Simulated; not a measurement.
Ag:
```
Ag
1.0
    2.85217     0.00000     0.00000
   -1.42608     2.47005     0.00000
    0.00000     0.00000    31.00000
Ag
2
Cartesian
  0.00000   1.64670  14.26354
  1.42608   0.82335  16.73646
```
Free-standing layer in the xy plane with vacuum along z and no interaction between images.

Relaxed with PBE.

Q: All from the unnamed program at the PBE level (PAW), unless another level is named. Give the electronic character.

A: metallic.

Q: Next, the gap with spin–orbit coupling?

A: none.

Q: What about the work function?

A: 4.66 eV.

Space group P-3m1 (a bilayer of two close-packed atomic planes, each atom sitting over a hollow of the other plane). The layer was typed in or built on a layer type; whether it exists free-standing was not checked. The cell was relaxed with PBE under the symmetry of its start; whether a distortion lowers the energy is not shown. No spin polarisation was allowed. Scalar-relativistic: spin–orbit coupling is off unless named, which matters more the heavier the elements.

Potentials: the later of the program's two PAW sets.
